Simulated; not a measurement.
ZnS (zinc blende, F-43m) under volume change, the unnamed program at the PBEsol level (PAW), scaled uniformly.

```csv
V (Å³/atom),E − E(relaxed) (meV/atom),P (GPa),gap on the k-mesh (eV)
17.481,45.7,9.20,2.50
18.057,19.2,5.62,2.35
18.634,…,…,…
19.210,0.0,0.01,2.08
19.786,4.0,-2.17,1.96
20.363,…,…,…
20.939,32.6,-5.60,1.72
```

Complete the blanks.


- 18.634, E − E(relaxed) (meV/atom): 4.6
- 18.634, P (GPa): 2.59
- 18.634, gap on the k-mesh (eV): 2.21
- 20.363, E − E(relaxed) (meV/atom): 15.2
- 20.363, P (GPa): -4.03
- 20.363, gap on the k-mesh (eV): 1.84

What does a third-order Birch–Murnaghan fit give for V₀, B₀ and B′?

V₀ = 19.21 Å³/atom, B₀ = 78.9 GPa, B′ = 4.4.

How does the gap respond to pressure near equilibrium?

dE_g/d ln V ≈ -4.3 eV, so dE_g/dP = −(dE_g/d ln V)/B₀ ≈ 54 meV/GPa (for the gap sampled on this mesh).

The cell was relaxed with PBEsol under the symmetry of its start.

Potentials: the earlier of the program's two PAW sets. The files were generated under PBE; for other functionals the program regenerates the frozen cores, and for LDA and PBEsol the local potential too.
